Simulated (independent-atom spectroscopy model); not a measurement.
**BaGdCo₂O₅: calculated X-ray and electron spectroscopy data**

Density 7.206 g/cm³ (from a DFT-relaxed cell); formula mass 492 g/mol; mass fractions Ba 27.9 %, Gd 31.9 %, Co 23.9 %, O 16.2 %.

**Photoelectron survey.** Simulated without chemical shifts from Dirac-Slater cross sections, dipole angular factors and TPP-2M paths; analyser transmission is flat. The TPP-2M gap parameter is set to 0, which shortens the paths if the solid is an insulator. At this photon energy non-dipole terms are ignored and TPP-2M is extrapolated. Listed are full shells bound by more than 14 eV, with kinetic energy above 150 eV and area above 1 % of the strongest (a doublet is listed only if both partners pass the cuts on binding and kinetic energy, and then whole if its stronger partner passes 1 %); Auger lines and the 2s levels of N, O and F are left out, and shallow levels are bands in real solids.

Conditions: photon energy 9251.7 eV, 90° between source and analyser.

```
binding energy (eV)  assignment  relative intensity
               20.0       Gd 5p                 2.6
               36.0       Gd 5s                 1.4
               58.9    Co 3p3/2                 1.3
               59.9    Co 3p1/2                0.73
               89.9    Ba 4d5/2                 1.5
               92.6    Ba 4d3/2                 1.1
              101.0       Co 3s                 4.4
              142.6       Gd 4d                 6.9
              178.6    Ba 4p3/2                 6.3
              192.0    Ba 4p1/2                 3.6
              253.5       Ba 4s                 5.4
              271.0    Gd 4p3/2                11.3
              286.0    Gd 4p1/2                 6.6
              378.6       Gd 4s                 8.0
              532.0        O 1s                 9.4
              778.1    Co 2p3/2                 9.8
              780.5    Ba 3d5/2                 7.8
              793.2    Co 2p1/2                 5.3
              795.7    Ba 3d3/2                 5.8
              925.1       Co 2s                28.4
             1063.0    Ba 3p3/2                28.1
             1137.0    Ba 3p1/2                16.1
             1189.6    Gd 3d5/2                18.3
             1221.9    Gd 3d3/2                13.9
             1293.0       Ba 3s                20.9
             1544.0    Gd 3p3/2                46.2
             1688.0    Gd 3p1/2                26.4
             1881.0       Gd 3s                27.8
             5247.0    Ba 2p3/2                98.1
             5624.0    Ba 2p1/2                53.0
             5989.0       Ba 2s                45.9
             7243.0    Gd 2p3/2                95.6
             7709.0       Co 1s               100.0
             7930.0    Gd 2p1/2                40.4
             8376.0       Gd 2s                20.8
```

**X-ray fluorescence.** Simulated primary fluorescence of a thick homogeneous sample (Sherman equation, xraylib cascade cross sections); no secondary enhancement or detector response. Only a fixed set of main lines is modelled (Kα, Kβ; from Sc Lℓ, Lη, Lα, Lβ1-4,6,15, Lγ1-3; from Gd Mα and Mβ, which are rough), and Siegbahn partners within 80 eV are merged at their weighted mean. Lines under 1 keV or 0.3 % are left out.

Conditions: 17.479 keV photons, incidence 45°, take-off 45° from the surface.

```
energy (keV)  assignment  relative intensity  depth (μm)
       4.465    Ba Lα1,2                 9.4         2.8
       4.827      Ba Lβ1                 6.5         3.4
       4.897    Ba Lβ3,4                 3.9         3.5
       5.157   Ba Lβ2,15                 2.0         3.9
       5.362       Gd Lℓ                 1.1         2.9
       5.531      Ba Lγ1                0.98         3.1
       5.804    Ba Lγ2,3                0.77         3.0
       6.050       Gd Lη                0.45         3.0
       6.054    Gd Lα1,2                27.1         3.0
       6.687      Gd Lβ4                 4.6         3.7
       6.713      Gd Lβ1                21.1         3.8
       6.832      Gd Lβ3                 6.9         3.9
       6.867      Gd Lβ6                0.34         3.9
       6.925    Co Kα1,2               100.0         4.0
       7.102   Gd Lβ2,15                 6.5         4.2
       7.649    Co Kβ1,3                12.4         3.7
       7.790      Gd Lγ1                 3.0         3.0
       8.098    Gd Lγ2,3                 2.1         2.9
```

The depth is the 1/e sampling depth of each line in this geometry.

**Electron-excited X-ray lines.** Calculated thin-foil intensities (RBEB ionisation, xraylib yields and rates) for an ideal detector. Only a fixed set of main lines is modelled (Kα, Kβ; from Sc Lℓ, Lη, Lα, Lβ1-4,6,15, Lγ1-3; from Gd Mα and Mβ, which are rough), and Siegbahn partners within 80 eV are merged at their weighted mean. Lines under 0.5 % are left out.

Conditions: 120 keV beam, spectrum up to 40 keV.

```
energy (keV)  assignment  relative intensity
       0.525     O Kα1,2               100.0
       0.678       Co Lℓ                 5.6
       0.693       Co Lη                 1.5
       0.776    Co Lα1,2                64.2
       0.791      Co Lβ1                18.4
       0.866    Co Lβ3,4                 3.5
       1.185    Gd Mα1,2                21.0
       1.217       Gd Mβ                 8.4
       3.954       Ba Lℓ                 1.3
       4.465    Ba Lα1,2                33.5
       4.827      Ba Lβ1                14.9
       4.897    Ba Lβ3,4                 5.8
       5.157   Ba Lβ2,15                 5.3
       5.362       Gd Lℓ                 1.4
       5.531      Ba Lγ1                 2.4
       5.804    Ba Lγ2,3                 1.3
       6.054    Gd Lα1,2                33.6
       6.687      Gd Lβ4                 2.9
       6.713      Gd Lβ1                15.0
       6.832      Gd Lβ3                 4.1
       6.925    Co Kα1,2                70.7
       7.102   Gd Lβ2,15                 5.7
       7.649    Co Kβ1,3                 9.6
       7.790      Gd Lγ1                 2.6
       8.098    Gd Lγ2,3                 1.7
      31.817      Ba Kα2                 1.8
      32.194      Ba Kα1                 3.3
      36.353    Ba Kβ1,3                0.98
```
